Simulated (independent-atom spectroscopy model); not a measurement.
Calculated thin-foil intensities (RBEB ionisation, xraylib yields and rates) for an ideal detector. Only a fixed set of main lines is modelled (Kα, Kβ; from Sc Lℓ, Lη, Lα, Lβ1-4,6,15, Lγ1-3; from Gd Mα and Mβ, which are rough), and Siegbahn partners within 80 eV are merged at their weighted mean. Lines under 0.5 % are left out. Conditions: 120 keV beam, spectrum up to 20 keV.

Task: Which composition gives this spectrum?

```tsv
energy (keV)	relative intensity
0.392	16.1
2.622	100.0
2.816	8.1
4.633	2.5
5.146	0.76
5.228	63.5
5.722	27.7
5.723	4.2
5.829	6.2
5.893	0.58
6.090	10.5
6.604	4.7
6.894	2.5
```

In this model the signal per atom, relative to the largest, is 0.484 for the peak at 0.392, 1.00 for the peak at 2.622, 0.953 for the peak at 5.228.

A. Nd₂N₂Cl₃
B. Nd₂N₂Cl
C. Nd₂N₃Cl₄
D. Nd₂NCl₃

Result: D. Assignments: 0.392 N Kα1,2, 2.622 Cl Kα1,2, 2.816 Cl Kβ1,3, 4.633 Nd Lℓ, 5.146 Nd Lη, 5.228 Nd Lα1,2, 5.722 Nd Lβ1, 5.723 Nd Lβ4, 5.829 Nd Lβ3, 5.893 Nd Lβ6, 6.090 Nd Lβ2,15, 6.604 Nd Lγ1, 6.894 Nd Lγ2,3. Intensity over signal per atom gives N 16.1/0.484 ≈ 33, Cl 100.0/1.00 ≈ 100, Nd 63.5/0.953 ≈ 67, in the ratio 1 : 3 : 2.
